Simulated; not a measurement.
NaI (rock salt) was relaxed and computed twice (plane waves, PAW), once with LDA and once with PBE.

|  | run 1 | run 2 |
|---|---|---|
| cell | a = b = c = 6.2592 Å, α = β = γ = 90.00° | a = b = c = 6.529 Å, α = β = γ = 90.00° |
| gap (eV) | 3.62 | 3.58 |
| ΔH_f (eV/atom) | -1.27 | -1.28 |

Which run used which functional?

Run 1 is LDA, run 2 is PBE.

All cells were relaxed under the symmetry of their starts (and spin orders); stability against distortions was not tested throughout. Scalar-relativistic: spin–orbit coupling is off unless named, which matters more the heavier the elements.

Potentials: the later of the program's two PAW sets.

The program is a plane-wave DFT code.

Formation energies count from the lowest solids of the elements computed at the same level, not from gases.
